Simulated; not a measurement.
NiO (nearly rock salt) was relaxed and computed twice (plane waves, PAW), once with PBE and once with PBEsol.

|  | run 1 | run 2 |
|---|---|---|
| cell | a = 2.923 Å, b = 2.923 Å, c = 7.087 Å, α = 90.00°, β = 90.00°, γ = 120.00° | a = b = 2.9709 Å, c = 7.2293 Å, α = β = 90.00°, γ = 120.00° |
| gap (eV) | 0.72 | 0.94 |
| ΔH_f (eV/atom) | -0.61 | -0.61 |
| B₀ by P(V) fit (GPa) | 223 | 193 |
| electron conductivity mass (mₑ) | 0.90 | 0.95 |
| spin order, net moment (μB/atom) | antiferromagnetic; net 0.00 | antiferromagnetic; net 0.00 |

Problem. Which run used which functional?

Solution. Run 1 is PBEsol, run 2 is PBE.

Spin orders computed, not proven ground states: NiO, nearly rock salt with PBEsol antiferromagnetic; NiO, nearly rock salt with PBE antiferromagnetic. All cells were relaxed under the symmetry of their starts (and spin orders); stability against distortions was not tested throughout. Cells of antiferromagnets are given as chemical subcells. No Hubbard U is applied.

Potentials: the later of the program's two PAW sets.

The program is a plane-wave DFT code.

Formation energies count from the lowest solids of the elements computed at the same level, not from gases.
